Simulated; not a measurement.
# Si2Mo at a changed volume: Field gradients at the nuclei

The cell is an entry of the Crystallography Open Database (COD), relaxed with PBE at fixed cell and then changed (volume scaled by 0.94, ions relaxed).

```
Si Mo
1.0
    -1.56734    1.56734    3.85026
     1.56734   -1.56734    3.85026
     1.56734    1.56734   -3.85026
Si Mo
2 1
Direct
  0.33406 0.33406 0.00000
  0.66594 0.66594 0.00000
  0.00000 0.00000 0.00000
```

Sites (sets of like atoms) are named by element and the number of their first atom in this list.

Method: Kohn–Sham DFT, PBE, plane waves and PAW, scalar-relativistic, 420 eV cutoff, Γ-centred 20×20×20 k-points, Fermi–Dirac smearing 0.05 eV.

Conventions: |V_zz| ≥ |V_yy| ≥ |V_xx|, η = (V_xx − V_yy)/V_zz, C_Q = eQV_zz/h.

97Mo: I = 5/2, Q = 255.0 mb. Quadrupole moments are those of Pyykkö's year-2017 table.

```json
{"site": "Si", "atoms (order as listed)": "1, 2", "first shell": "5 Si at 2.56–2.57 Å, 5 Mo at 2.56–2.57 Å", "V_zz (10²¹ V/m²)": "-1.30", "η": "0.00", "C_Q (MHz)": "–"}
{"site": "Mo", "atoms (order as listed)": "3", "first shell": "10 Si at 2.56–2.57 Å", "V_zz (10²¹ V/m²)": "-6.61", "η": "0.00", "C_Q (MHz)": "-40.8"}
```

An axis of threefold or higher order runs through Si and Mo, so V_zz lies along it and η is zero.

Si has no stable isotope with a ground-state quadrupole moment in the table, so no C_Q is given.

The run finds no gap above 0.1 eV (a metal, or nearly one), so the gradients can move by 10 % or more with the k-mesh. Without spin–orbit coupling (the program notes it for Mo) the gradients can shift by some per cent, and by up to a factor of two, as the program warns. At this changed cell the PBE pressure is 18 GPa.

Run time: the run behind this (3 atoms in its input) needed 45 s on one thread of Arm Neoverse V1, with a peak memory of 0.65 GiB. The command was `dft run input.yaml --threads 1 --pin off --max-ram 3072MiB --backend cpu --events-out ev --progress --plain --runs-dir out`. The host was shared, so the time is rough. The program was a development build.
